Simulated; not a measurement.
BeCdO2:
Space group P3m1 (No. 156); a = 3.087 Å, b = 3.087 Å, c = 5.482 Å, α = 90.00°, β = 90.00°, γ = 120.00°

```csv
atom,site,symmetry,x,y,z
Cd,1b,3m.,0.3333,0.6667,0.0264
O,1b,3m.,0.3333,0.6667,0.4210
Be,1c,3m.,0.6667,0.3333,0.5194
O,1c,3m.,0.6667,0.3333,0.8032
```

Relaxed at zero pressure with the unnamed program at the PBE level (PAW).

Q: The volume is raised by 6 % and shape and atoms relax at that volume. What pressure results, and how do the axes share the change?

A: -5.5 GPa; a 2.7 %, b 2.7 %, c 0.4 %; the energy rises by 12 meV/atom.

Q: The gap sampled on the k-mesh is 0.82 eV before. And after?

A: 0.88 eV.

Q: Give the new structure.

A: 
Space group P3m1 (No. 156); a = b = 3.171 Å, c = 5.506 Å, α = β = 90.00°, γ = 120.00°

```tsv
atom	site	symmetry	x	y	z
Cd	1b	3m.	0.3333	0.6667	0.0222
O	1b	3m.	0.3333	0.6667	0.4204
Be	1c	3m.	0.6667	0.3333	0.5216
O	1c	3m.	0.6667	0.3333	0.8058
```

The phase is kept; no other phase was compared at this pressure.

The start of the workflow was typed in or built on a structure type; neither database checked (COD, Materials Project) lists it. Its standing as an ambient phase is unchecked. Symmetry was held in the PBE relaxation; whether a distortion lowers the energy is not shown. Scalar-relativistic: spin–orbit coupling is off unless named, which matters more the heavier the elements.

Potentials: the earlier of the program's two PAW sets.
